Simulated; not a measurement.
W₂ZrC₂O₂:
```
CELL_PARAMETERS angstrom
      3.00429     0.00000     0.00000
     -1.50214     2.60179     0.00000
      0.00000     0.00000    42.00000
ATOMIC_POSITIONS crystal
  O  0.66667 0.33333 0.40718
  W  0.33333 0.66667 0.43533
  C  0.66667 0.33333 0.46532
  Zr 0.00000 0.00000 0.50000
  C  0.33333 0.66667 0.53468
  W  0.66667 0.33333 0.56467
  O  0.33333 0.66667 0.59282
```
Free-standing layer in the xy plane with vacuum along z and no interaction between images.

Relaxed with r²SCAN+D4. r²SCAN+D4 in a plane-wave PAW code gives no gap.

Q: What gap does HSE06 give on the same cell (PAW)?

A: It stays without a gap at the points solved. The hybrid was solved on a coarser mesh and at special points; its gap is the smallest among all of these. The top valence and lowest conduction levels are degenerate at Γ.

```json
[
 {"k": "Γ", "v1 r²SCAN+D4": "0.00", "c1 r²SCAN+D4": "0.00", "v1 HSE06": "0.00", "c1 HSE06": "0.00"},
 {"k": "M", "v1 r²SCAN+D4": "-1.28", "c1 r²SCAN+D4": "0.68", "v1 HSE06": "[?]", "c1 HSE06": "[?]"},
 {"k": "K", "v1 r²SCAN+D4": "-1.19", "c1 r²SCAN+D4": "0.85", "v1 HSE06": "[?]", "c1 HSE06": "[?]"}
]
```

Q: Top valence (v1) and lowest conduction level (c1) in eV from each method's valence maximum (which need not be a listed point): supply the withheld HSE06 values.

A: 
- K, v1 HSE06: -1.52
- K, c1 HSE06: 0.94
- M, v1 HSE06: -1.66
- M, c1 HSE06: 0.77

Cost on shared cores: the r²SCAN+D4 run (SCF on a 24×24×1 mesh, then bands and DOS) roughly 12 core-minutes, the HSE06 run (SCF on 9×9×1, then a few points) about 20 core-minutes (a rough figure); the tasks are unlike.

Space group P-3m1 (ordered double-metal MXene-type). The layer was typed in or built on a layer type; whether it exists free-standing was not checked. The r²SCAN+D4 relaxation kept the symmetry of its start; its stability against distortions is not shown here. The run is not spin-polarised. No Hubbard U is applied. Both methods leave out spin–orbit coupling, which is strong in W and can split the degenerate levels at Γ and open a gap, so the zero gap holds only without it.

Potentials: the later of the program's two PAW sets.
